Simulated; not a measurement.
Calculated field gradients at the nuclei for Sr4GeN4

The cell is a computed structure from the Materials Project (it need not be an observed phase), its atoms then relaxed with PBE in this cell.

Space group P-1 (No. 2); a = 6.7666, b = 6.8868, c = 8.5764 Å, α = 82.30°, β = 74.16°, γ = 60.71°.

| site | Wyckoff | site symmetry | x | y | z |
| --- | --- | --- | --- | --- | --- |
| Sr1 | 2i | 1 | 0.3829 | 0.2052 | 0.8670 |
| Sr3 | 2i | 1 | 0.7631 | 0.2738 | 0.0561 |
| Sr5 | 2i | 1 | 0.4639 | 0.2733 | 0.4435 |
| Sr7 | 2i | 1 | 0.0877 | 0.7934 | 0.3673 |
| Ge | 2i | 1 | 0.1243 | 0.2519 | 0.2500 |
| N11 | 2i | 1 | 0.2769 | 0.0396 | 0.4086 |
| N13 | 2i | 1 | 0.1825 | 0.0398 | 0.0919 |
| N15 | 2i | 1 | 0.2889 | 0.4199 | 0.1600 |
| N17 | 2i | 1 | 0.2073 | 0.5773 | 0.6603 |

One atom of each set is listed.

The numbers come from a DFT calculation (PBE, plane waves and PAW, scalar-relativistic, 420 eV cutoff, Γ-centred 5×5×4 k-points, Fermi–Dirac smearing 0.02 eV).

V_zz is the principal component of the electric field gradient with the largest magnitude, η = (V_xx − V_yy)/V_zz and C_Q = eQV_zz/h.

⁸⁷Sr: I = 9/2, Q = 305.0 mb; ⁷³Ge: I = 9/2, Q = -196.0 mb; 14N: I = 1, Q = 20.44 mb. Q values from Pyykkö, Mol. Phys. 116, 1328 (2018).

(1) Which values are expected at the nuclei?

## Answers

(1) 

```csv
site,atoms,first shell,"V_xx, V_yy, V_zz (10²¹ V/m²)",η,C_Q (MHz)
Sr1,2,5 N at 2.52–2.85 Å,"-1.61, -8.21, 9.82",0.67,72.4
Sr3,2,5 N at 2.47–2.85 Å,"-0.74, -6.66, 7.40",0.80,54.6
Sr5,2,5 N at 2.47–2.84 Å,"-0.87, -6.41, 7.28",0.76,53.7
Sr7,2,5 N at 2.52–2.85 Å,"-1.54, -8.26, 9.80",0.69,72.3
Ge,2,4 N at 1.93–1.95 Å,"0.078, 2.19, -2.27",0.93,10.8
N11,2,1 Ge at 1.95 Å; also 5 Sr at 2.47–2.83 Å,"-1.23, -2.47, 3.70",0.34,1.83
N13,2,1 Ge at 1.95 Å; also 5 Sr at 2.47–2.83 Å,"-1.20, -2.48, 3.68",0.35,1.82
N15,2,1 Ge at 1.93 Å; also 5 Sr at 2.57–2.85 Å,"-1.60, -1.85, 3.45",0.07,1.70
N17,2,1 Ge at 1.93 Å; also 5 Sr at 2.56–2.85 Å,"-1.62, -1.82, 3.45",0.06,1.70
```

At N11, N13, N15 and N17 V_zz points along its bond to Ge (within 8°) in each case.

Without spin–orbit coupling (the program notes it for Sr) the gradients can shift by some per cent, and by up to a factor of two, as the program warns. Where η is near 1 the sign of V_zz means little.

The relaxation (3 steps) took 5.2 min of wall time (10 min of CPU time) and 1.6 GiB at its peak, on 2 threads of Arm Neoverse N1 (aarch64; 36 cores open to the job, memory cap 5.0 GiB, no GPU), a shared host with a load of 0.9 a core.
